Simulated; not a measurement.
Input for the program (plane-wave DFT, PAW):

```yaml
crystal:
  lattice:
    - [4.3409012609, -0.0189074598, -0.150226729]
    - [-2.1989364832, 7.443184037, 0.3660817749]
    - [-0.4007639189, 0.0826809185, 10.6542171389]
  atoms:
    - { symbol: Sn, position: [0.0, 0.0, 0.0] }
    - { symbol: Sn, position: [0.2515016203, 0.5365564625, 0.3057368364] }
    - { symbol: Sn, position: [0.7484983797, 0.4634435375, 0.6942631636] }
    - { symbol: I, position: [0.0519194389, 0.1502051, 0.7463213032] }
    - { symbol: I, position: [0.9480805611, 0.8497949, 0.2536786968] }
    - { symbol: I, position: [0.3337973223, 0.6999261394, 0.5574975613] }
    - { symbol: I, position: [0.6662026777, 0.3000738606, 0.4425024387] }
    - { symbol: I, position: [0.3466585378, 0.6926653401, 0.9139565178] }
    - { symbol: I, position: [0.6533414622, 0.3073346599, 0.0860434822] }
basis:
  ecutwfc: 420
kpoints:
  mp_grid: { grid: [6, 4, 4] }
hamiltonian:
  xc: pbe
scf:
  occupations: { method: gaussian, width: 0.02 }
output:
  forces: true
  stress: true
  eigenvalues: true
```

Launched with
```bash
dft run input.yaml --threads 2 --pin off --max-ram 3584MiB --backend cpu --events-out ev --progress --plain --runs-dir out
```

Computed with DFT PBE, scalar-relativistic, plane waves, PAW.

Abridged output (final results; tables in files aren't shown):

```
SCF 1 converged in 7 iterations: F = -63153.754466 eV  dr2 = 5.29e-8
SCF converged after 7 iterations
Free energy (F): -63153.754466 eV
Harris-Foulkes:  -63153.754466 eV  (|F-HF|=2.55e-8)
Internal energy: -63153.754466 eV  (E = F + TS)
E sigma→0 (E₀):  -63153.754466 eV
Fermi energy:    7.160228 eV
--- Per-component energies (eV) ---
  E_band       = -2661.129185
  E_kinetic    = 1688.939309
  E_local      = -15451.274288  (includes V_loc(G=0)·N_el)
  E_nonlocal   = -645.251006
  E_hartree    = 8173.553020
  E_xc         = -1919.289745
  E_vxc        = -1062.047522  (∫ρ·V_xc dr)
  E_paw        = -41290.432356  (= ΣΔE_a)
  E_vpaw       = -3538.614621  (= ΣTr[D̂ρ^β])
  E_aug_tail   = -0.000066  (compensation charges beyond the density's cutoff)
  E_ewald      = -13709.999334
  E_smearing   =  0.000000  (= −TS)
--- Forces (eV/Å), atoms counted from 1 ---
  atom   1  Sn     0.00000000     0.00000000     0.00000000
  atom   2  Sn     0.07815327     0.01140003    -0.53787098
  atom   3  Sn    -0.07815327    -0.01140003     0.53787098
  atom   4  I      0.26539169     0.40804878    -1.19359905
  atom   5  I     -0.26539169    -0.40804878     1.19359905
  atom   6  I      0.20621553     0.54452972     0.06626487
  atom   7  I     -0.20621553    -0.54452972    -0.06626487
  atom   8  I     -0.13954076     0.42482720     0.22732787
  atom   9  I      0.13954076    -0.42482720    -0.22732787
--- Stress (GPa, compression-positive) ---
        1.749565      -0.212313       0.777941
       -0.212313       1.578195      -2.124302
        0.777941      -2.124301       5.099145
  P = ⅓ Tr σ = 2.8090 GPa (28.090 kbar)
--- Band table (eV; the first three rows and the last of 52) ---
  k-point 0: bands = ["-38.5888", "-38.5886", "-38.5781", "-38.5780", "-38.5711", "-38.5709", "-38.5335", "-38.5321", "-38.5315", "-38.5312", "-38.2966", "-38.2965", "-38.2872", "-38.2871", "-38.2567", "-38.2566", "-38.2090", "-38.2090", "-38.2054", "-38.2054", "-37.8266", "-37.8265", "-37.8229", "-37.8228", "-37.7673", "-37.7671", "-37.7345", "-37.7338", "-37.7235", "-37.7234", "-15.0606", "-15.0604", "-15.0575", "-15.0572", "-15.0494", "-15.0447", "-15.0434", "-15.0407", "-15.0344", "-15.0328", "-14.7815", "-14.7435", "-14.7405", "-14.7356", "-14.7273", "-6.9150", "-6.1800", "-6.1104", "-6.0565", "-5.5024", "-5.2476", "-0.8306", "-0.6489", "0.3709", "2.4777", "2.7305", "3.2392", "3.4315",  ...
  k-point 1: bands = ["-38.5888", "-38.5886", "-38.5781", "-38.5780", "-38.5711", "-38.5709", "-38.5335", "-38.5321", "-38.5315", "-38.5312", "-38.2966", "-38.2965", "-38.2872", "-38.2871", "-38.2567", "-38.2566", "-38.2090", "-38.2090", "-38.2054", "-38.2054", "-37.8266", "-37.8265", "-37.8229", "-37.8228", "-37.7673", "-37.7671", "-37.7345", "-37.7338", "-37.7235", "-37.7234", "-15.0606", "-15.0604", "-15.0575", "-15.0572", "-15.0494", "-15.0447", "-15.0434", "-15.0407", "-15.0344", "-15.0328", "-14.7815", "-14.7435", "-14.7405", "-14.7356", "-14.7273", "-6.9049", "-6.2422", "-6.1141", "-6.0120", "-5.4788", "-5.2547", "-1.0414", "-0.3536", "0.3148", "2.2243", "2.9120", "3.1832", "3.3852",  ...
  k-point 2: bands = ["-38.5888", "-38.5886", "-38.5781", "-38.5780", "-38.5711", "-38.5709", "-38.5335", "-38.5321", "-38.5315", "-38.5312", "-38.2966", "-38.2965", "-38.2872", "-38.2871", "-38.2567", "-38.2566", "-38.2090", "-38.2090", "-38.2054", "-38.2054", "-37.8266", "-37.8265", "-37.8229", "-37.8228", "-37.7673", "-37.7671", "-37.7345", "-37.7338", "-37.7235", "-37.7234", "-15.0606", "-15.0604", "-15.0575", "-15.0572", "-15.0494", "-15.0446", "-15.0434", "-15.0407", "-15.0344", "-15.0328", "-14.7815", "-14.7435", "-14.7405", "-14.7356", "-14.7273", "-6.8941", "-6.2899", "-6.1096", "-5.9916", "-5.4519", "-5.2643", "-1.1457", "-0.1140", "0.2088", "2.1014", "2.8064", "3.1070", "3.6071",  ...
  k-point 51: bands = ["-38.5889", "-38.5885", "-38.5780", "-38.5779", "-38.5712", "-38.5708", "-38.5335", "-38.5323", "-38.5313", "-38.5310", "-38.2964", "-38.2964", "-38.2872", "-38.2872", "-38.2567", "-38.2567", "-38.2090", "-38.2090", "-38.2052", "-38.2052", "-37.8264", "-37.8263", "-37.8229", "-37.8228", "-37.7673", "-37.7671", "-37.7344", "-37.7340", "-37.7233", "-37.7232", "-15.0693", "-15.0675", "-15.0508", "-15.0508", "-15.0447", "-15.0428", "-15.0423", "-15.0397", "-15.0365", "-15.0339", "-14.7764", "-14.7457", "-14.7410", "-14.7348", "-14.7273", "-6.3537", "-6.1208", "-5.9196", "-5.8896", "-5.2472", "-5.2137", "-0.6961", "-0.5837", "-0.1056", "2.0157", "2.1540", "2.5553", "2.8826" ...
```

The run converged.

The run took 37 s on 2 threads of Intel(R) Xeon(R) Platinum 8175M CPU @ 2.50GHz (Skylake/Cascade Lake), on a shared host, peak memory 1.4 GiB.